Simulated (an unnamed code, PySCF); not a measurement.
A molecule has these computed properties:

- highest occupied level (PBE/def2-TZVPD, PySCF; gas phase, geometry PBE0-D3(BJ)/def2-TZVPD) = -5.86 eV
- mean static polarisability (PBE/def2-TZVPD, PySCF; gas phase, geometry PBE0-D3(BJ)/def2-TZVPD) = 28.8 bohr³
- orbital gap (PBE0/def2-TZVPD, PySCF; gas phase, geometry PBE0-D3(BJ)/def2-TZVPD) = 5.82 eV
- highest occupied level (CAM-B3LYP/def2-TZVPD, PySCF; gas phase, geometry PBE0-D3(BJ)/def2-TZVPD) = -8.58 eV
- orbital gap (B3LYP/def2-TZVPD, PySCF; gas phase, geometry PBE0-D3(BJ)/def2-TZVPD) = 5.28 eV
- mean static polarisability (B3LYP/def2-TZVPD, PySCF; gas phase, geometry PBE0-D3(BJ)/def2-TZVPD) = 27.4 bohr³
- dipole moment (PBE/def2-TZVPD, PySCF; gas phase, geometry PBE0-D3(BJ)/def2-TZVPD) = 6.87 D
- atomisation energy (CCSD(T)/CBS(def2-TZVPP,def2-QZVPP) + [CCSDT(Q) - CCSD(T)]/def2-QZVPP + [FCI - CCSDT(Q)]/def2-SVP, the unnamed code; electronic, to ground-state atoms. No spin-orbit coupling) = 113.7 kcal/mol
- dipole moment (B3LYP/def2-TZVPD, PySCF; gas phase, geometry PBE0-D3(BJ)/def2-TZVPD) = 6.97 D

Which substance is it?
A. ClLi (SMILES [Li][Cl])
B. HClSe (SMILES Cl[SeH])
C. CH3Li cation (SMILES of the neutral parent [Li][CH3], charge +1, multiplicity 2)
D. BeClI (SMILES [Cl][Be][I])

A, ClLi (SMILES [Li][Cl]). The others differ: BeClI (SMILES [Cl][Be][I]) has dipole moment 0.42 D (B3LYP/def2-TZVPD, PySCF; gas phase, geometry B3LYP-D3(BJ)/def2-TZVP) and mean static polarisability 64.3 bohr³ (B3LYP/def2-TZVPD, PySCF; gas phase, geometry B3LYP-D3(BJ)/def2-TZVP); the CH3Li cation (SMILES of the neutral parent [Li][CH3], charge +1, multiplicity 2) has mean static polarisability 16.3 bohr³ (PBE/def2-TZVPD, PySCF; gas phase, geometry ωB97X-D3(BJ)/def2-TZVPD) and mean static polarisability 15.9 bohr³ (B3LYP/def2-TZVPD, PySCF; gas phase, geometry ωB97X-D3(BJ)/def2-TZVPD); HClSe (SMILES Cl[SeH]) has dipole moment 1.35 D (PBE/def2-TZVPD, PySCF; gas phase, geometry B3LYP-D3(BJ)/def2-TZVP) and mean static polarisability 45.8 bohr³ (PBE/def2-TZVPD, PySCF; gas phase, geometry B3LYP-D3(BJ)/def2-TZVP).
